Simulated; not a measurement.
Mo₃Os (Cu3Au type, space group No. 221) at seven volumes, plane-wave PAW PBEsol, scaled uniformly. One row is withheld.

```csv
V (Å³/atom),P (GPa)
13.704,?
14.156,21.05
14.608,9.71
15.060,0.01
15.511,-8.30
15.963,-15.41
16.415,-21.47
```

**Question.** Fit the shown pressures and predict the withheld one.

**Answer.** Third-order Birch–Murnaghan: P = (3/2)B₀(x^(7/2) − x^(5/2))[1 + (3/4)(B′ − 4)(x − 1)] with x = (V₀/V)^(2/3). Least squares on the six rows gives V₀ = 15.060 Å³/atom, B₀ = 298.7 GPa, B′ = 4.20. At V = 13.704, x = 1.0649 and P = 34.37 GPa. The run itself gave 34.36 GPa.

Space group Pm-3m (Cu3Au type). A made-up cell: these elements were put on the sites of a structure type; neither database checked (COD, Materials Project) lists it. COD files the formula under space group No. 223. Whether it is the stable phase at ambient conditions was not checked. Symmetry was held in the PBEsol relaxation; whether a distortion lowers the energy is not shown. The run is not spin-polarised. Scalar-relativistic: spin–orbit coupling is off unless named, which matters more the heavier the elements.

Potentials: the earlier of the program's two PAW sets. The files were generated under PBE; for other functionals the program regenerates the frozen cores, and for LDA and PBEsol the local potential too.
